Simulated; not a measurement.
Ti2Pd (MoSi2 or CaC2 type) was relaxed and computed twice (plane waves, PAW), once with PBE and once with r²SCAN.

```tsv
	run 1	run 2
cell	a = 3.1220 Å, b = 3.1220 Å, c = 9.9719 Å, α = 90.00°, β = 90.00°, γ = 90.00°	a = 3.1024 Å, b = 3.1024 Å, c = 9.9297 Å, α = 90.00°, β = 90.00°, γ = 90.00°
ΔH_f (eV/atom)	-0.45	-0.46
```

Problem. Which run used which functional?

Solution. Run 1 is PBE, run 2 is r²SCAN.

Standing as an ambient phase not checked: Ti2Pd, MoSi2 or CaC2 type. All cells were relaxed under the symmetry of their starts (and spin orders); stability against distortions was not tested throughout. Rows with no word on spin ran without spin polarisation. Scalar-relativistic: spin–orbit coupling is off unless named, which matters more the heavier the elements.

Potentials: the later of the program's two PAW sets.

The program is a plane-wave DFT code.

Formation energies count from the lowest solids of the elements computed at the same level, not from gases.
